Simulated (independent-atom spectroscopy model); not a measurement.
X-ray reflectivity of WO₃ / IrO₂ / MgF₂ / ZnSe / GaN

Simulated: specular X-ray reflectivity by Parratt recursion with Névot-Croce roughness and Henke factors; no beam divergence or background; θ is the grazing angle of incidence, not 2θ. Photon energy 17479.3 eV; layers from the top.

```tsv
layer	density (g/cm³)	thickness (nm)	roughness of its top (nm)
WO₃	7.06	19.7	0.26
IrO₂	10.29	4.24	0.96
MgF₂	2.75	6.01	0.53
ZnSe	4.64	1.97	0.58
GaN	6.15	substrate	0.36
```

```csv
θ (°),log₁₀ R
0.06,-0.02
0.07,-0.03
0.08,-0.03
0.09,-0.04
0.1,-0.05
0.11,-0.06
0.12,-0.07
0.13,-0.08
0.14,-0.10
0.15,-0.15
0.16,-0.20
0.17,-0.40
0.18,-1.29
0.19,-1.01
0.2,-0.65
0.21,-0.72
0.22,-1.08
0.23,-2.11
0.24,-1.97
0.25,-1.37
0.26,-1.24
0.27,-1.31
0.28,-1.54
0.29,-1.95
0.3,-2.79
0.31,-3.31
0.32,-2.31
0.33,-1.97
0.34,-1.85
0.35,-1.88
0.36,-2.06
0.37,-2.45
0.38,-3.43
0.39,-3.42
0.4,-2.61
0.41,-2.35
0.42,-2.30
0.43,-2.42
0.44,-2.71
0.45,-3.27
```

The reflectivity stays below one half from 0.17° on. Away from its ends the grid shows 4 minima deeper than 0.02 in log₁₀ R, and log₁₀ R is -3.3 at 0.45°.
